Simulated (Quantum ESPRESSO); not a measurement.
Field gradients of Rb2SnCl6 from the PAW reconstruction of the field gradient on a scalar-relativistic PBE ground state (a modified build of Quantum ESPRESSO, JTH datasets), 25 Ha, k-mesh 4×4×4 through Γ:

```xyz
9
Lattice="0.0000 5.0304 5.1828 5.0304 0.0000 5.1828 5.0304 5.0304 0.0000" Properties=species:S:1:pos:R:3 pbc="T T T"
Rb     2.5152     2.5152     2.5914
Rb     7.5456     7.5456     7.7742
Sn     0.0000     0.0000     0.0000
Cl     5.0304     7.6013     5.1828
Cl     5.0304     2.4594     5.1828
Cl     2.4594     5.0304     5.1828
Cl     7.6013     5.0304     5.1828
Cl     5.0304     5.0304     7.8929
Cl     5.0304     5.0304     2.4727
```
The cell was made here from a computed Materials Project entry: strained by +2 % along the cube axis and by -1 % across it, atoms relaxed (PBE without dispersion, pw.x of Quantum ESPRESSO, symmetry kept). The parent is Rb2SnCl6 in Fm-3m; whether this form has been observed was not checked. Stability against distortions was not tested.

Vzz is the sum of three terms, each taken along its main axis: the smooth valence density, the ions (nucleus and frozen core) with the augmentation charges of all other spheres, and the all-electron minus smooth density in the atom's own sphere. The split hangs on the datasets.  Cores are frozen. Against all-electron runs on small test molecules, this scheme's |Vzz| missed by −3 to −9 % on Cl. Sn had no test against all-electron runs. Spin–orbit coupling is left out, a limit on Sn.

```json
[
 {"site": "Sn (atom 3)", "smooth valence density": "0.004", "ions and other spheres": "-0.004", "own sphere": "…", "Vzz (a.u.)": "…"},
 {"site": "Cl1 (atoms 4, 5, 6, 7)", "smooth valence density": "0.004", "ions and other spheres": "0.130", "own sphere": "…", "Vzz (a.u.)": "…"},
 {"site": "Cl2 (atoms 8, 9)", "smooth valence density": "0.005", "ions and other spheres": "0.124", "own sphere": "…", "Vzz (a.u.)": "…"}
]
```

Question: What belongs in the gaps?

Answer: 
- Sn (atom 3), own sphere: 0.118
- Sn (atom 3), Vzz (a.u.): 0.118
- Cl1 (atoms 4, 5, 6, 7), own sphere: 1.581
- Cl1 (atoms 4, 5, 6, 7), Vzz (a.u.): 1.715
- Cl2 (atoms 8, 9), own sphere: 1.518
- Cl2 (atoms 8, 9), Vzz (a.u.): 1.647
